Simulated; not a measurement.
IrW (Cmcm) was relaxed and computed twice (plane waves, PAW), once with PBE and once with PBEsol.

```tsv
	run 1	run 2
cell	a = 2.755 Å, b = 10.140 Å, c = 4.298 Å, α = 90.00°, β = 90.00°, γ = 90.00°	a = 2.783 Å, b = 10.232 Å, c = 4.341 Å, α = 90.00°, β = 90.00°, γ = 90.00°
ΔH_f (eV/atom)	-0.13	-0.13
```

Problem. Which run used which functional?

Solution. Run 1 is PBEsol, run 2 is PBE.

Typed or built starts, not in the databases checked: IrW, Cmcm (W on 4c, Ir on 4c). All cells were relaxed under the symmetry of their starts (and spin orders); stability against distortions was not tested throughout. Named crystals with no word on spin ran without spin polarisation. Spin–orbit coupling is left out wherever it is not named.

Potentials: the earlier of the program's two PAW sets. The files were generated under PBE; for other functionals the program regenerates the frozen cores, and for LDA and PBEsol the local potential too.

The program is a plane-wave DFT code.

Formation energies count from the lowest solids of the elements computed at the same level, not from gases.
